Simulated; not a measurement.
Monolayer Y₂NS₂ (M2XT2 MXene (fcc sites)-type, P-3m1 in the vacuum cell, 5 atoms) is relaxed with r²SCAN+D4 in a plane-wave PAW code. What in-plane lattice and thickness result?

a = 3.717 Å; 5.84 Å between the outermost nuclei.

Electronic character: metallic. Work function: 7.54 eV. Gap with spin–orbit coupling: none. Highest zone-centre frequency: 47.5 meV. Dynamical stability at Γ: no clearly imaginary mode. Bader charges: S -1.04, Y +1.95, N -1.82 e.

The layer was typed in or built on a layer type; whether it exists free-standing was not checked. Symmetry was held in the r²SCAN+D4 relaxation. The workflow began spin-polarised and lost its moments. Spin–orbit coupling is left out wherever it is not named.

Potentials: the later of the program's two PAW sets.
